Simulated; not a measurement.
Property card for SiGeC₂

SiGeC$_{2}$:
```xyz
4
Lattice="3.1560 0.0000 0.0000 0.0000 3.1560 0.0000 0.0000 0.0000 4.4531" Properties=species:S:1:pos:R:3 pbc="T T T"
Si     0.0000     0.0000     0.0000
C      1.5780     0.0000     1.0525
Ge     1.5780     1.5780     2.2266
C      0.0000     1.5780     3.4006
```

Space group P-4m2 (No. 115); conventional cell a = b = 3.156 Å, c = 4.453 Å, α = β = γ = 90.00°.

Method: the unnamed program at the PBEsol level (PAW). The cell and atoms are relaxed at this level. Other levels are named where they apply.

**Cell and energy**

- Volume per atom = 11.09 Å³
- Density = 4.67 g/cm³
- Formation energy from the elements (no fitted shifts) = 65 meV/atom

**Electronic structure**

- Band gap: 1.38 eV (indirect)
- Valence-band maximum: at Γ
- Conduction-band minimum: at M
- Smallest direct gap on the standard path: 1.75 eV
- Hole effective mass, band 1 of 2 at the edge: 5.6 along x, 0.51 along z (mₑ)
- Hole effective mass, band 2 of 2 at the edge: 0.19 along x, 0.51 along z (mₑ)
- Hole effective mass with spin–orbit coupling: 0.38, 0.45, 0.52 mₑ (principal values)
- HSE06 gap on the PBEsol cell: 2.30 eV
- Gap with spin–orbit coupling: 1.36 eV

**Mechanics**

* **Bulk modulus (Birch–Murnaghan fit)**: 204 GPa
* **Pressure derivative B′**: 4.1
* **Elastic constants (relaxed ions, GPa)**: C11 = 460, C12 = 27.4, C13 = 127, C33 = 351, C44 = 213, C66 = 117
* **Mechanical stability**: stable (all eigenvalues of C positive)
* **Hill bulk and shear moduli**: 204 and 167 GPa
* **Young's modulus**: 393 GPa
* **Poisson's ratio**: 0.18
* **Debye temperature from the elastic constants**: 879 K

**Dielectric response**

Electronic dielectric constant ε∞ (DFPT): 7.58 (xx = yy), 7.63 (zz)
Born charges (a third of the trace): Si +2.75, C -2.65, Ge +2.54 e
Largest static χ(2) component: 39 pm/V

**Phonons**

- Highest zone-centre frequency (without LO–TO term): 23.36 THz
- Zone-centre stability: no imaginary mode at Γ

The start of the workflow was typed in or built on a structure type; neither database checked (COD, Materials Project) lists it. Whether it is the stable phase at ambient conditions was not checked. The cell was relaxed with PBEsol under the symmetry of its start. The references are the lowest solids computed at this level, not always the standard phases. Scalar-relativistic: spin–orbit coupling is off unless named, which matters more the heavier the elements.

Potentials: the earlier of the program's two PAW sets. The files were generated under PBE; for other functionals the program regenerates the frozen cores, and for LDA and PBEsol the local potential too.
